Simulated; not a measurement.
Two-layer Ag sheet (two close-packed planes, one above the hollows of the other, P-3m1 in the vacuum cell, 2 atoms) under equal strain ε along x and y, atoms relaxed, r²SCAN+D4 (plane waves, PAW). Strained cells keep their two atoms and their symmetry, so each plane stays flat, while the spacing between the two relaxes; words on stability below refer to the unstrained layer.

```
ε (%)  tension xx (N/m)
-----  ----------------
-4                -7.00
-2                -3.11
0                  0.00
2                     ?
4                  3.90
```

### Question
Fit the shown tensions and predict the withheld one.

### Answer
A parabola gives σ = 0.00 + 136.2ε + (-969)ε² N/m, whose slope estimates C11 + C12. At ε = 0.02 that is 2.34 N/m. The run itself gave 2.24 N/m.

The layer was typed in or built on a layer type; whether it exists free-standing was not checked. The r²SCAN+D4 relaxation kept the symmetry of its start; whether a distortion lowers the energy is not shown. The run is not spin-polarised. The pairwise dispersion correction was not fitted to metals.

Potentials: the later of the program's two PAW sets.
